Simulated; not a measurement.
Relaxed-ion elastic tensor of Al₃Ni₂ (La2O3 or Ni2Al3 type, P-3m1) in GPa (Voigt order), PBE (plane waves, PAW); density 4.74 g/cm³, 13.89 Å³ per atom.

```
 241  83.5  63.7  -1.7   0.0   0.0
83.5   241  63.7   1.7   0.0   0.0
63.7  63.7   288   0.0   0.0   0.0
-1.7   1.7   0.0  87.7   0.0   0.0
 0.0   0.0   0.0   0.0  87.7  -1.7
 0.0   0.0   0.0   0.0  -1.7  78.5
```

Q: Is the crystal mechanically stable?

A: Yes: the smallest eigenvalue of C is 78.3 GPa.

Q: Work out the Voigt, Reuss and Hill averages.

A: K_V = 132, K_R = 132, K_H = 132; G_V = 88.0, G_R = 86.8, G_H = 87.4 GPa.

Q: Give Young's modulus, Poisson's ratio, Pugh's ratio and the universal anisotropy index.

A: E = 9KG/(3K + G) = 215 GPa; ν = 0.23; K/G = 1.51 (brittle by the Pugh limit of 1.75); A_U = 5G_V/G_R + K_V/K_R − 6 = 0.07.

Q: Estimate the sound speeds and the Debye temperature.

A: v_l = √((K + 4G/3)/ρ) = 7240 m/s, v_t = √(G/ρ) = 4290 m/s, mean 4750 m/s; Θ = (h/k)(3n/4πV)^(1/3) v_m = 589 K.

Q: How much does each axis shrink under pressure?

A: Linear compressibilities β_i = Σ_j S_ij (j = 1 to 3): x 2.6, y 2.6, z 2.3 per TPa.

The first step of the workflow began from a Materials Project structure, measured or hypothetical; the Crystallography Open Database copy checked does not list it. Its standing as an ambient phase is unchecked. The cell keeps a stress of up to 0.2 GPa. Symmetry was held in the PBE relaxation; of distortions, only those at the zone centre were tested. The run is not spin-polarised. As this level gives no gap, shear constants depend on the k-mesh and smearing (Fermi–Dirac, 0.1 eV here).

Potentials: the later of the program's two PAW sets.
